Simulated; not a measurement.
In plane-wave PAW LDA, Yb in the fcc (Cu type) structure (Fm-3m) relaxes to a = 4.915 Å.

Electronic character: metallic (no gap). The magnetic state found is non-magnetic (starting moments vanished).

Its a lies far below the tabulated measurement of 5.49 Å. The 4f shell stays nearly full (about 13.8 electrons), as in divalent ytterbium, so a change to the trivalent state doesn't explain the short a.

Symmetry was held in the LDA relaxation. The workflow began spin-polarised and lost its moments. The volume lies over 15 % below that of the usual cell of this phase. The 4f shell is in the valence. No Hubbard U is applied. Scalar-relativistic: spin–orbit coupling is off unless named, which matters more the heavier the elements.

Potentials: the earlier of the program's two PAW sets. The files were generated under PBE; for other functionals the program regenerates the frozen cores, and for LDA and PBEsol the local potential too.
